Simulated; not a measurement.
CdSnO2: competing structures

All numbers below come from an electronic-structure code, DFT PBE, scalar-relativistic, plane waves, PAW. Settings: cutoff 420 eV, Γ-centred meshes spaced at most about 0.3 Å⁻¹, and about 0.25 Å⁻¹ or finer for metals (2π included), Gaussian smearing. No spin polarisation.

Formation energies are uncorrected and refer to the elements' standard structures at the same level (O₂ as a molecule). The references include grey tin.

These are static total energies at zero pressure. Larger cells and other orderings weren't all tried, so the list isn't exhaustive. The k mesh leaves some 4 meV/atom of noise in the energy of each metallic cell. No dispersion correction is applied, so the spacing and binding between layers, chains or molecules are poorly described (P2_1/m, P6_3/mmc, P4mm, Pmc2_1, P-3m1 at 16.3 Å³/atom and others), and this can change margins and order among such cells. Kohn–Sham gaps at this level usually fall short of measured ones. The zero gap of P6_3/mmc, Pmc2_1, Cmmm may come from the functional, which often closes small gaps.

Invented guesses were relaxed alike, and ends that match in structure were merged. ΔE counts from the first row. Coordination counts O atoms around Cd and Sn (those within 1.25 times the shortest such distance or 1.15 times the sum of covalent radii, 1.27 where that leaves under three; a plus sign parts nearer from farther groups; the shortest distance is added where it exceeds 1.18 times the sum of covalent radii; a slash parts the counts of unlike sites). The ends were matched against large subsets of the Crystallography Open Database and the Materials Project, so a missing match doesn't prove that a structure is unreported.

| # | reached from | type and space group | atoms | Å³/atom | coordination | ΔE (meV/atom) | gap on mesh (eV) | in databases |
| --- | --- | --- | --- | --- | --- | --- | --- | --- |
| 1 | a relaxed cell, shaken at random and relaxed again | I4mm (No. 107) | 4 | 18.8 | Cd 4, Sn 4 | 0 | 0.64 | no match |
| 2 | a relaxed cell, shaken at random and relaxed again | P2_1/m (No. 11) | 8 | 19.4 | Cd 4, Sn 3 | 69 | 1.12 | no match |
| 3 | Zr2InN type (P6_3/mmc) | P6_3/mmc (No. 194) | 8 | 19.1 | Cd 6 from 3.7 Å, Sn 6 | 128 | 0.00 | no match |
| 4 | random cell | P4mm (No. 99) | 4 | 19.0 | Cd 4, Sn 4 | 195 | 0.87 | no match |
| 5 | a cell proposed by chemical analogy | Pmc2_1 (No. 26) | 8 | 15.8 | Cd 5, Sn 4 | 195 | 0.00 | no match |
| 6 | random cell | P-3m1 (No. 164) | 8 | 16.3 | Cd 3+1, Sn 3+1 | 223 | 0.52 | no match |
| 7 | MgAuO2 type (Cmmm) | Cmmm (No. 65) | 8 | 15.5 | Cd 6, Sn 2/4 | 245 | 0.00 | no match |
| 8 | random cell | P3m1 (No. 156) | 4 | 17.5 | Cd 4, Sn 3 | 247 | 0.14 | no match |
| 9 | close-packed anion layers stacked AB | P-3m1 (No. 164) | 4 | 15.3 | Cd 6, Sn 6 from 2.6 Å | 385 | 0.00 | no match |
| 10 | perovskite family, infinite layers | P4/mmm (No. 123) | 4 | 14.7 | Cd 8 from 2.7 Å, Sn 4 | 423 | 0.00 | no match |

The lowest: Space group I4mm (No. 107), tetragonal, a = 3.923 Å, c = 9.751 Å. Around Cd lie 4 O at 2.30 Å and 1 Sn at 2.78 Å; Sn has 4 O at 2.16 Å and 1 Cd at 2.78 Å; around O lie 2 Sn at 2.16 Å, 2 Cd at 2.30 Å and 4 O at 2.77 Å. Its energy over the elements is −1.170 eV/atom. Whether it is stable depends on the other phases of the system, which aren't compared here. An observed structure of this formula, if there is one, may be missing.

```xyz
4
Lattice="-1.9616 1.9616 4.8754 1.9616 -1.9616 4.8754 1.9616 1.9616 -4.8754" Properties=species:S:1:pos:R:3 pbc="T T T"
Cd    0.0000    0.0000    1.1138
Sn    0.0000    0.0000    3.8915
O     0.0000    1.9616    4.7925
O     1.9616    0.0000    4.7925
```

The second: Space group P2_1/m (No. 11), monoclinic, a = 5.698 Å, b = 3.511 Å, c = 7.878 Å, β = 99.3°. Around Cd lie 4 O at 2.14–2.29 Å; Sn is surrounded by 3 O at 2.08–2.17 Å; around O on its first site lie 1 Cd at 2.14 Å and 2 Sn at 2.17 Å; around O on its second site lie 1 Sn at 2.08 Å and 3 Cd at 2.23–2.29 Å. Counting O atoms around Cd and Sn, the first has Cd 4, Sn 4 and the second has Cd 4, Sn 3. Shaken at random and relaxed again, row 9 falls into row 2, 0.32 eV/atom lower, so it is a saddle point or a shallow minimum. Cells without such a test can be saddle points.

```yaml
crystal:
  lattice:
    - [5.69783, 0.00000, 0.00000]
    - [0.00000, 3.51098, 0.00000]
    - [-1.27281, 0.00000, 7.77463]
  atoms:
    - { symbol: Cd, position: [0.28137, 0.25000, 0.38700] }
    - { symbol: Cd, position: [0.71863, 0.75000, 0.61300] }
    - { symbol: Sn, position: [0.26625, 0.25000, 0.83944] }
    - { symbol: Sn, position: [0.73375, 0.75000, 0.16056] }
    - { symbol: O, position: [0.09090, 0.75000, 0.71481] }
    - { symbol: O, position: [0.49597, 0.25000, 0.65902] }
    - { symbol: O, position: [0.90910, 0.25000, 0.28519] }
    - { symbol: O, position: [0.50403, 0.75000, 0.34098] }
```

Some candidate types were left out of the draw beforehand, so a known form may be missing.
